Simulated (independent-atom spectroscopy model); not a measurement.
**Cs₂TlAuCl₆: ion backscattering**

Material: Cs₂TlAuCl₆, density 4.64 g/cm³ (from a DFT-relaxed cell). Simulated ion backscattering from a thin film (Rutherford cross sections with L'Ecuyer screening, mean atomic weights, no energy loss or resonances); ideal resolution, and atoms about as light as the ion give no peak.

Conditions: 0.1 MeV ¹H ions, scattering angle 120°.

```csv
energy (keV),assignment,relative intensity,kinematic factor,cross section (b/sr)
91.8,Cl,31.2,0.9183,65.1
97.8,Cs,99.9,0.9775,625
98.5,Au,95.8,0.9848,1200
98.5,Tl,100.0,0.9853,1250
```
